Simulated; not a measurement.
GaN (rock salt, space group No. 225), the unnamed program at the PBE level (PAW): ε∞ = 8.55, cell volume 19.44 Å³. Infrared-active transverse modes:

| ω_TO (cm⁻¹) | oscillator strength S_xx (e²/amu) |
|---|---|
| 210.1 | 1.135 |

Task: Compute the static dielectric constant.

Result: Each mode adds (4.921e7/V) S/ω²: 65.07. So ε0 = 73.6.

Task: What LO frequency does the Lyddane–Sachs–Teller relation give?

Result: ω_LO = ω_TO √(ε0/ε∞) = 617 cm⁻¹.

Space group Fm-3m (rock salt). This is a known high-pressure phase of the composition, computed here at zero pressure and temperature. The PBE relaxation kept the symmetry of its start; phonons on a q-mesh show no instability. Scalar-relativistic: spin–orbit coupling is off unless named, which matters more the heavier the elements.

Potentials: the later of the program's two PAW sets.
